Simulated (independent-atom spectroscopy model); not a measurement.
**Photoelectron survey of CsGdHgSe₃**

Material: CsGdHgSe₃, density 6.405 g/cm³ (from a cell in the Crystallography Open Database). Peak areas are calculated for a homogeneous solid (computed cross sections, dipole angular factors, TPP-2M paths, tabulated binding energies of the elements, no chemical shifts). The TPP-2M gap parameter is set to 0, which shortens the paths if the solid is an insulator. At this photon energy non-dipole terms are ignored and TPP-2M is extrapolated. Listed are full shells bound by more than 14 eV, with kinetic energy above 150 eV and area above 1 % of the strongest (a doublet is listed only if both partners pass the cuts on binding and kinetic energy, and then whole if its stronger partner passes 1 %); Auger lines and the 2s levels of N, O and F are left out, and shallow levels are bands in real solids.

Conditions: photon energy 5414.7 eV, 54.7° between source and analyser.

```tsv
binding energy (eV)	assignment	relative intensity
20.0	Gd 5p	3.0
36.0	Gd 5s	1.3
54.6	Se 3d5/2	1.6
55.5	Se 3d3/2	1.1
64.5	Hg 5p3/2	5.0
77.5	Cs 4d5/2	3.2
79.8	Cs 4d3/2	2.3
83.1	Hg 5p1/2	2.8
99.9	Hg 4f7/2	5.0
104.0	Hg 4f5/2	4.1
127.0	Hg 5s	2.6
142.6	Gd 4d	14.4
160.7	Se 3p3/2	13.8
161.3	Cs 4p3/2	7.4
166.5	Se 3p1/2	7.5
172.4	Cs 4p1/2	4.1
229.6	Se 3s	14.6
232.3	Cs 4s	4.4
271.0	Gd 4p3/2	13.1
286.0	Gd 4p1/2	7.3
358.8	Hg 4d5/2	26.8
378.2	Hg 4d3/2	19.9
378.6	Gd 4s	6.7
576.6	Hg 4p3/2	26.2
680.2	Hg 4p1/2	13.6
726.6	Cs 3d5/2	17.0
740.5	Cs 3d3/2	12.2
802.2	Hg 4s	10.7
1003.0	Cs 3p3/2	32.2
1071.0	Cs 3p1/2	17.6
1189.6	Gd 3d5/2	38.7
1211.0	Cs 3s	16.2
1221.9	Gd 3d3/2	28.0
1433.9	Se 2p3/2	84.4
1474.3	Se 2p1/2	45.5
1544.0	Gd 3p3/2	48.2
1652.0	Se 2s	70.0
1688.0	Gd 3p1/2	25.5
1881.0	Gd 3s	19.8
2295.0	Hg 3d5/2	100.0
2385.0	Hg 3d3/2	72.3
2847.0	Hg 3p3/2	65.3
3279.0	Hg 3p1/2	27.5
3562.0	Hg 3s	16.9
```

Q: How do the shares of the listed intensity compare with the atomic fractions?

A: Hg: 41.5 % of the intensity, 16.7 % of the atoms; Se: 24.9 % of the intensity, 50.0 % of the atoms; Gd: 21.5 % of the intensity, 16.7 % of the atoms; Cs: 12.1 % of the intensity, 16.7 % of the atoms. Subshell cross sections and mean free paths differ from peak to peak.
